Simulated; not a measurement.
An input:

Input:
```yaml
crystal:
  lattice:
    - [-2.0908972247, 2.0908972247, 4.9575497568]
    - [2.0908972247, -2.0908972247, 4.9575497568]
    - [2.0908972247, 2.0908972247, -4.9575497568]
  atoms:
    - { symbol: La, position: [0.0, 0.0, 0.0] }
    - { symbol: Ni, position: [0.25, 0.75, 0.5] }
    - { symbol: Ni, position: [0.75, 0.25, 0.5] }
    - { symbol: Ge, position: [0.6365278771, 0.6365278771, 0.0] }
    - { symbol: Ge, position: [0.3634721229, 0.3634721229, 0.0] }
kpoints:
  mp_grid: { grid: [14, 14, 14] }
hamiltonian:
  xc: r2scan
  pseudopotentials: { kind: paw }
scf:
  occupations: { method: gaussian, width: 0.05 }
relax:
  f_tol: 0.01
  max_steps: 60
  cell: { stress_tol: 0.015 }
output: { eigenvalues: true }
```

Q: How many symmetry operations and irreducible k-points will the run report?

A: 16 operations, 244 of 2744 k-points.

Q: With a cutoff of 500 eV, how many plane waves at Γ?

A: 2211.

It took roughly 13 core-minutes on shared server cores.

Space group I4/mmm. The first step of the workflow began from a Materials Project structure, measured or hypothetical; the Crystallography Open Database copy checked does not list it. Its standing as an ambient phase is unchecked. Symmetry was held in the r²SCAN relaxation; its stability against distortions is not shown here. The run is not spin-polarised. Spin–orbit coupling is left out wherever it is not named.

Potentials: the later of the program's two PAW sets.

The program is a plane-wave DFT code.
